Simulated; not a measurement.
### Question
Each is relaxed and computed with an electronic-structure code at the PBE level (PAW). Which is the only metal?
A. GeS, P4/nmm (Ge on 2c, S on 2a)
B. Zn3P4W, Pmn2_1 (Pearson symbol oP16)
C. GeW, Cmcm (Ge on 4c, W on 4c)
D. WSe2, P6_3/mmc (W on 2c, Se on 4f)

### Answer
C, GeW, Cmcm (Ge on 4c, W on 4c). GeW: metal; Zn3P4W: gap 0.32 eV (indirect); GeS: gap 0.53 eV (indirect); WSe2: gap 1.47 eV (indirect). Constructed cells (a structure type filled with these elements, in neither database checked): GeW, Cmcm (Ge on 4c, W on 4c); GeS, P4/nmm (Ge on 2c, S on 2a). Typed or built starts, not in the databases checked: Zn3P4W, Pmn2_1 (Pearson symbol oP16). Relaxed far from the usual cell of the phase: WSe2, P6_3/mmc (W on 2c, Se on 4f). Weakly bound layers, chains or molecules computed without a dispersion correction, so cells and soft constants are ill determined: GeS, P4/nmm (Ge on 2c, S on 2a); WSe2, P6_3/mmc (W on 2c, Se on 4f). All cells were relaxed under the symmetry of their starts (and spin orders); stability against distortions was not tested throughout. Rows with no word on spin ran without spin polarisation. Spin–orbit coupling is left out wherever it is not named.

Potentials: the later of the program's two PAW sets.
